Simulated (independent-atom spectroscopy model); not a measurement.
Calculated: angle-resolved photoelectron peak ratio of a uniform film on a substrate, with effective attenuation lengths from TPP-2M inelastic mean free paths (nominal band gaps) corrected for elastic scattering by the single-scattering albedo, Dirac-Hartree-Slater cross sections, magic-angle geometry in the dipole approximation. Angles are from the surface normal. Film CaF₂ (3.06 g/cm³) on Si (2.33 g/cm³), photon energy 1486.7 eV, peaks F 1s (film) and Si 2s (substrate).

Attenuation lengths: 2.11 nm for the film peak in the film, 3.28 nm for the substrate peak in the film and 2.75 nm in the substrate.

Task: The model is R = R∞·[1 − exp(−d/(L_f cos θ))]/exp(−d/(L_s cos θ)), with L_f and L_s the lengths of the film and substrate peaks in the film, and R∞ = 3.356 the ratio of the two bulk signals. How thick is the film?

| emission angle (°) | film/substrate ratio |
| --- | --- |
| 0 | 0.621 |
| 10 | 0.631 |
| 20 | 0.663 |
| 30 | 0.721 |
| 40 | 0.818 |
| 45 | 0.889 |
| 50 | 0.983 |
| 55 | 1.11 |

Result: d = 0.38 nm. At normal emission 1 − exp(−d/L_f) = 0.165 and exp(−d/L_s) = 0.891, which gives R ≈ 0.621.
